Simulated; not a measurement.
Input file for the unnamed code:

Unnamed-code input:
```yaml
crystal:
  lattice:
    - [0.0, 3.1230132319, 3.1230132319]
    - [3.1230132319, 0.0, 3.1230132319]
    - [3.1230132319, 3.1230132319, 0.0]
  atoms:
    - { symbol: Ba, position: [0.0, 0.0, 0.0] }
    - { symbol: F, position: [0.25, 0.25, 0.25] }
    - { symbol: F, position: [0.75, 0.75, 0.75] }
kpoints:
  mp_grid: { grid: [8, 8, 8] }
basis: { xc_grid: 2 }
hamiltonian:
  xc: pbe
  pseudopotentials: { kind: paw }
scf:
  occupations: { method: gaussian, width: 0.01 }
relax:
  f_tol: 0.01
  max_steps: 60
  cell: { stress_tol: 0.008 }
output: { eigenvalues: true }
```

Output (shortened):

```
Relaxation: its limit of steps is 60 (relax.max_steps)
Pseudopotentials: kind: paw
Pseudopotential: Ba, paw, valence charge 10
Pseudopotential: F, paw, valence charge 7
Functional definition: PBE
Crystal: 3 atoms, lattice volume = 60.919 Å³
Basis set: ecut = 420 eV, 1243 PW (Γ), exchange–correlation on 60×60×60 points (8 copies of the dense FFT grid, shifted against one another)
Bands: 16, of which v1, the nominal top of the filled ones, is band 12 counted from 1 (11 counted from 0)
Symmetry: 48 space group operations
Space group: Fm-3m (ITA 225), of the structure as read, at distance tolerance 3.9e-5 Å
k-points: 29 of 512
Initial wavefunctions: pseudopotential atomic-orbital guess
Eigensolver: davidson
Functional: x = pbe(κ = 0.804, μ = 0.2195149727645171), c = pbe(β = 0.06672455060314922)
all-band conjugate gradients solve this SCF's bands
SCF 1 converged in 7 iterations: F = -7572.409606 eV  dr2 = 2.57e-8
relax step   1: F+E_penalty+E_count = -7572.40960625 eV  Δ(F+E_penalty+E_count) = +0.000e0 eV  max|allowed force component| = 1.234e-17 eV/Å  Δτ_max = 0.0000 Å  P = +0.011 GPa  Ω = 60.919 Å³  (7 SCF iters, dr2 threshold 1.00e-7 eV, accepted)
density extrapolation: transplant  |δρ|_rms = 4.467e-2 e/Å³  SAD shift = 3.101e-4 e/Å³
Crystal: 3 atoms, lattice volume = 60.945 Å³
Initial density: handed on by an earlier stage of this run
Initial wavefunctions: those handed on with the density
SCF 2 converged in 5 iterations: F = -7572.409544 eV  dr2 = 4.42e-11
relax step   2: F+E_penalty+E_count = -7572.40954417 eV  Δ(F+E_penalty+E_count) = +6.208e-5 eV  max|allowed force component| = 6.592e-17 eV/Å  Δτ_max = 0.0000 Å  P = -0.014 GPa  Ω = 60.945 Å³  energy of the carried Pulay correction = -6.191e-5 eV  (5 SCF …
density extrapolation: transplant  |δρ|_rms = 4.466e-2 e/Å³  SAD shift = 1.709e-4 e/Å³
Crystal: 3 atoms, lattice volume = 60.930 Å³
SCF 3 converged in 6 iterations: F = -7572.409579 eV  dr2 = 1.70e-13
relax step   3: F+E_penalty+E_count = -7572.40957889 eV  Δ(F+E_penalty+E_count) = +2.736e-5 eV  max|allowed force component| = 4.896e-17 eV/Å  Δτ_max = 0.0000 Å  P = +0.000 GPa  Ω = 60.930 Å³  energy of the carried Pulay correction = -2.780e-5 eV  (6 SCF iters, accepted)
Crystal: 3 atoms, lattice volume = 60.930 Å³
Initial wavefunctions: pseudopotential atomic-orbital guess (no wavefunctions were taken with the density)
SCF 4 converged in 9 iterations: F = -7572.409579 eV  dr2 = 6.07e-13
relax step   4: F+E_penalty+E_count = -7572.40957889 eV  Δ(F+E_penalty+E_count) = +1.819e-12 eV  max|allowed force component| = 5.744e-17 eV/Å  Δτ_max = 0.0000 Å  P = +0.001 GPa  Ω = 60.930 Å³  stress off target by 1.01e-3 GPa  SCF on the basis re-selected at …
SCF converged after 9 iterations
Stability not checked: this state was not tested for a lower state beside it, because too few of the mixer's solves of this state at the end of the SCF gave a …
Free energy (F): -7572.409579 eV
Harris-Foulkes:  -7572.409579 eV  (|F-HF|=1.82e-12)
Internal energy: -7572.409579 eV  (E = F + TS)
E sigma→0 (E₀):  -7572.409579 eV
Fermi energy:    6.291280 eV
--- Per-component energies (eV) ---
  E_band       = -106.687544
  E_kinetic    = 583.074894
  E_local      = -1565.705248  (includes V_loc(G=0)·N_el)
  E_nonlocal   = 203.428513
  E_hartree    = 591.467574
  E_xc         = -329.904851
  E_vxc        = -342.930105  (∫ρ·V_xc dr)
  E_paw        = -5626.504757  (= ΣΔE_a)
  E_vpaw       = -167.494852  (= ΣTr[D̂ρ^β])
  E_aug_tail   = 0.004121  (compensation charges beyond the density's cutoff)
  E_ewald      = -1428.269824
  E_smearing   =  0.000000  (= −TS)
  E_closure    = 0.000000  (closes the sum)
  Σ components = -7572.409579   (vs F -7572.409579, Δ=0.00e0)
--- Forces (eV/Å), atoms counted from 1 ---
  atom   1  Ba     0.00000000     0.00000000     0.00000000
  atom   2  F      0.00000000     0.00000000     0.00000000
  atom   3  F      0.00000000     0.00000000     0.00000000
  max |Σ_I F_I| component: 1.85e-17 eV/Å
--- Stress (GPa, compression-positive) ---
        0.001010       0.000000       0.000000
        0.000000       0.001010       0.000000
        0.000000       0.000000       0.001010
  P = ⅓ Tr σ = 0.0010 GPa (0.010 kbar)
  The stress holds the Pulay correction. Without it, at fixed plane waves, as pw.x and ABINIT print it: P = -0.3832 GPa
  The stress includes an estimate of the error left by incomplete SCF convergence (largest component  0.0000 GPa; it does not cover the PAW one-centre terms).
--- Band table (eV; the first three rows and the last of 29) ---
  k-point 0: bands = ["-20.1151", "-15.9702", "-15.9336", "-4.9815", "-4.9815", "-4.9815", "1.5171", "1.5171", "1.5171", "2.8423", "2.8423", "2.8423", "9.6565", "12.1104", "12.1104", "14.2048"]
  k-point 1: bands = ["-20.0888", "-15.9844", "-15.9660", "-5.0082", "-5.0039", "-5.0039", "1.5794", "1.5794", "1.6688", "2.7407", "2.8227", "2.8227", "10.0015", "12.0920", "12.0920", "14.0048"]
  k-point 2: bands = ["-20.0231", "-16.0606", "-16.0047", "-5.0666", "-5.0565", "-5.0565", "1.7242", "1.7242", "2.0355", "2.5321", "2.7821", "2.7821", "10.7952", "12.0712", "12.0712", "13.5614"]
  k-point 28: bands = ["-19.8577", "-16.1728", "-16.1728", "-5.3574", "-5.0909", "-5.0909", "1.7598", "2.3265", "2.5875", "2.5875", "2.6534", "2.7385", "10.4602", "12.6642", "12.7362", "12.7362"]
  band table: 16 of 16 bands, residual norms ≤ 1.0e-3 eV
--- Relaxed structure (3 steps of the walk, 2 accepted, 1 SCFs on fresh bases) ---
  F+E_penalty+E_count = -7572.40957889 eV   max|allowed force component| = 5.744e-17 eV/Å   (the final SCF, on the basis selected at the relaxed cell)
to start a new deck from the relaxed geometry:
  cell:  # Å, volume = 60.9304 Å³
    - [0.0, 3.1232117378291036, 3.1232117378291036]
    - [3.1232117378291036, 0.0, 3.1232117378291036]
    - [3.1232117378291036, 3.1232117378291036, 0.0]
  atoms:
    - { symbol: Ba, position: [0.0, 0.0, 0.0] }
    - { symbol: F, position: [0.25, 0.25, 0.25] }
    - { symbol: F, position: [0.75, 0.75, 0.75] }
```

Cost: very roughly 11 core-seconds on shared cores.

The PBE relaxation kept the symmetry of its start. Scalar-relativistic: spin–orbit coupling is off unless named, which matters more the heavier the elements.

Potentials: the later of the program's two PAW sets.

The unnamed code is a plane-wave DFT program.
